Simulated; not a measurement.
The relaxed structure here is a generated cell of ZnSnP2: the first start was made by placing the elements on the sites of a structure type, and the end was not matched to a known phase here, so it may be hypothetical.

One stationary structure of ZnSnP₂. Method: PBEsol (plane waves to 420 eV, PAW, scalar-relativistic).

```xyz
4
Lattice="1.8712 1.0804 5.9694 -1.8712 1.0804 5.9694 0.0000 -2.1607 5.9694" Properties=species:S:1:pos:R:3 pbc="T T T"
Sn     0.0000     0.0000     0.0000
Zn     0.0000     0.0000     8.9541
P      0.0000     0.0000     4.3350
P      0.0000     0.0000    13.5733
```

Determine the symmetry and give the standard cell with its independent sites.

Space group R-3m, hexagonal axes (No. 166); a = 3.742 Å, b = 3.742 Å, c = 17.908 Å, α = 90.00°, β = 90.00°, γ = 120.00°

```json
[
 {"atom": "Sn", "site": "3a", "symmetry": "-3m", "x": "0.0000", "y": "0.0000", "z": "0.0000"},
 {"atom": "Zn", "site": "3b", "symmetry": "-3m", "x": "0.0000", "y": "0.0000", "z": "0.5000"},
 {"atom": "P", "site": "6c", "symmetry": "3m", "x": "0.0000", "y": "0.0000", "z": "0.2421"}
]
```

This is the AFLOW prototype ABC2_hR4_166_a_b_c (F5_1, as in NaCrS2).

Give the shortest distances between elements (the closest pairs, up to four, under 3.6 Å).

P–Zn 2.55 Å; P–Sn 2.71 Å; P–P 3.46 Å.

```json
{
  "volume_per_atom": "18.10 Å³",
  "density": "5.64 g/cm³",
  "band_gap": "zero (metallic)",
  "Density of states at the Fermi level": "about 0.54 states/eV/atom (0.05 eV Fermi–Dirac broadening, 15×15×15 k-mesh)"
}
```

No spin polarisation in the result.

The run could not lose the symmetry of its start, so the end can be a saddle point.
